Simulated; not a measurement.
A geometry of Zr away from equilibrium: the start of the relaxation of a relaxed Zr cell displaced along its unstable phonon at q = (½, 0, 0) of its primitive reciprocal cell (97i cm⁻¹), largest move 0.15 Å. These are PBE (plane waves to 420 eV, PAW, scalar-relativistic) values and carry that method's errors. Γ-centred k-mesh 6×11×11 on the run's cell (coarser than for final values), Fermi–Dirac smearing 0.05 eV.

```xyz
2
Lattice="5.8248 0.0000 0.0000 0.0000 2.9124 0.0000 0.0000 0.0000 2.9124" Properties=species:S:1:pos:R:3 pbc="T T T"
Zr     1.4562     1.4562     1.3062
Zr     4.3686     1.4562     1.6062
```

### Question
What forces act on the atoms (eV/Å)?

### Answer
| atom | Fx | Fy | Fz |
|---|---|---|---|
| Zr1 | 0.00 | 0.00 | -0.47 |
| Zr2 | 0.00 | 0.00 | 0.47 |

### Question
What is the pressure?

### Answer
-0.4 GPa, compression positive.

No spin polarisation in the result.

The run could not lose the symmetry of its start: the end is stationary, and may be a saddle point rather than a minimum.

The end of the path is a generated cell of Zr: the first start was made by placing the elements on the sites of a structure type, and the end was not matched to a known phase here, so it may be hypothetical. Known forms of Zr include space group No. 194.
